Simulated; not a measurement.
hypothetical Sc (diamond)

```xyz
2
Lattice="0.0000 3.2497 3.2497 3.2497 0.0000 3.2497 3.2497 3.2497 0.0000" Properties=species:S:1:pos:R:3 pbc="T T T"
Sc     1.6248     1.6248     1.6248
Sc     0.0000     0.0000     0.0000
```

The slice is a {100} plane (indices of the conventional cell) through the point (0.250, 0.250, 0.250) (fractional), spanned by u = [100] and v = [0 1 -1] in vectors of this cell: u (4.60 Å) and v (4.60 Å, at 90° to u). It covers one period; positions are fractions (u, v).

Computed with PBE (plane waves to 420 eV, PAW, scalar-relativistic). k mesh 12×12×12. Near the nuclei the fields are pseudised (PAW); where an atom keeps semicore shells as valence, they peak there. Sc is run without spin polarisation. Sc was placed on the diamond prototype; in this space group it isn't among the measured cells at hand, so it is a hypothetical phase, unless it forms under other conditions; the measured ambient cells at hand have space group No. 194. Sc was relaxed with its symmetry unable to fall.

### Question
Sketch the valence electron density on this plane as a map.

### Answer
```
v \ u  0.00  0.10  0.20  0.30  0.40  0.50  0.60  0.70  0.80  0.90
-----  ----  ----  ----  ----  ----  ----  ----  ----  ----  ----
0.90    0.7   0.4  -0.5  -1.0  -1.1  -1.1  -1.1  -1.0  -0.5   0.4
0.80   -0.3  -0.5  -0.9  -1.1  -1.2  -1.2  -1.2  -1.1  -0.9  -0.5
0.70   -0.9  -1.0  -1.1  -1.2  -1.3  -1.4  -1.3  -1.2  -1.1  -1.0
0.60   -1.1  -1.1  -1.2  -1.3  -1.4  -1.5  -1.4  -1.3  -1.2  -1.1
0.50   -1.1  -1.1  -1.2  -1.4  -1.5  -1.5  -1.5  -1.4  -1.2  -1.1
0.40   -1.1  -1.1  -1.2  -1.3  -1.4  -1.5  -1.4  -1.3  -1.2  -1.1
0.30   -0.9  -1.0  -1.1  -1.2  -1.3  -1.4  -1.3  -1.2  -1.1  -1.0
0.20   -0.3  -0.5  -0.9  -1.1  -1.2  -1.2  -1.2  -1.1  -0.9  -0.5
0.10    0.7   0.4  -0.5  -1.0  -1.1  -1.1  -1.1  -1.0  -0.5   0.4
0.00    0.9   0.7  -0.3  -1.0  -1.1  -1.1  -1.1  -1.0  -0.3   0.7
```

Values: log₁₀ of the valence density in e/Å³. The scale is logarithmic, as a density can span decades between atoms and voids.
